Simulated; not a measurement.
LiGaO2:
```cif
data_Ga3Li3O6
_chemical_formula_sum 'Ga3 Li3 O6'
_space_group_name_H-M_alt 'R-3m :H'
_space_group_IT_number 166
_space_group_name_Hall '-R 3 2"'
_cell_length_a 2.90762
_cell_length_b 2.90762
_cell_length_c 14.40738
_cell_angle_alpha 90.000
_cell_angle_beta 90.000
_cell_angle_gamma 120.000
loop_
_atom_site_label
_atom_site_type_symbol
_atom_site_symmetry_multiplicity
_atom_site_Wyckoff_symbol
_atom_site_fract_x
_atom_site_fract_y
_atom_site_fract_z
_atom_site_occupancy
Ga1 Ga 3 a 0.00000 0.00000 0.00000 1
Li1 Li 3 b 0.00000 0.00000 0.50000 1
O1 O 6 c 0.00000 0.00000 0.25851 1
```
(The calculation used a cell of 4 atoms; values per cell refer to that cell.)

Relaxed at zero pressure with r²SCAN (plane waves, PAW).

Task: The volume is raised by 6 % and shape and atoms relax at that volume. What pressure results, and how do the axes share the change?

Result: -6.9 GPa; a 1.4 %, b 1.4 %, c 3.0 %; the energy rises by 12 meV/atom.

Task: The gap sampled on the k-mesh is 4.88 eV before. And after?

Result: 4.48 eV.

Task: Give the new structure.

Result: 
Space group R-3m, hexagonal axes (No. 166); a = b = 2.949 Å, c = 14.844 Å, α = β = 90.00°, γ = 120.00°

| atom | site | symmetry | x | y | z |
|---|---|---|---|---|---|
| Ga | 3a | -3m | 0.0000 | 0.0000 | 0.0000 |
| Li | 3b | -3m | 0.0000 | 0.0000 | 0.5000 |
| O | 6c | 3m | 0.0000 | 0.0000 | 0.2607 |

The phase is kept; no other phase was compared at this pressure.

The cell is a constructed one: a structure type filled with these elements; the Crystallography Open Database copy checked does not list it. COD files the formula under space group No. 33, so this cell is another polymorph or a model. Whether it is the stable phase at ambient conditions was not checked. Symmetry was held in the r²SCAN relaxation; its stability against distortions is not shown here. Scalar-relativistic: spin–orbit coupling is off unless named, which matters more the heavier the elements.

Potentials: the later of the program's two PAW sets.
